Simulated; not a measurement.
SiO2 (space group P6_322)

```
CELL_PARAMETERS angstrom
      5.01187     0.00000     0.00000
     -2.50594     4.34041     0.00000
      0.00000     0.00000     8.53970
ATOMIC_POSITIONS crystal
  Si 0.66667 0.33333 0.93704
  Si 0.33333 0.66667 0.43704
  Si 0.66667 0.33333 0.56296
  Si 0.33333 0.66667 0.06296
  O  0.00000 0.41142 0.00000
  O  0.58858 0.00000 0.50000
  O  0.58858 0.58858 0.00000
  O  0.00000 0.58858 0.50000
  O  0.41142 0.00000 0.00000
  O  0.41142 0.41142 0.50000
  O  0.66667 0.33333 0.75000
  O  0.33333 0.66667 0.25000
```

All values below come from LDA (plane waves to 420 eV, PAW, scalar-relativistic). DFPT wavenumbers on a 6×6×4 k mesh, in cm⁻¹; i marks imaginary ones, q is in fractions of the reciprocal vectors of the cell shown, and the three acoustic modes at Γ are left out. The non-analytic (LO-TO) term is not included, so polar modes at Γ have their transverse values. SiO2 was relaxed with its symmetry unable to fall. This structure of SiO2 comes from the Materials Project and wasn't matched to a measured cell, so whether it has been observed is unchecked; the measured cells at hand have space group No. 92 or 136 or 152 or 180.

Problem. Does any mode at Γ come out imaginary?

Solution. Yes, but only just: the lowest modes are a pair at 20i cm⁻¹. Modes this soft can change sign with the cutoff and grid, so this alone doesn't settle that the structure is unstable.

Problem. List the wavenumbers at Γ, with degeneracies.

Solution. 
| q | wavenumbers (cm⁻¹) |
|---|---|
| Γ | 20i (×2), 18 (×2), 249, 256 (×2), 289, 290 (×2), 337, 365 (×2), 423, 441 (×2), 441 (×2), 474, 689, 763, 772 (×2), 773 (×2), 1096 (×2), 1097 (×2), 1108, 1169, 1190, 1267 |
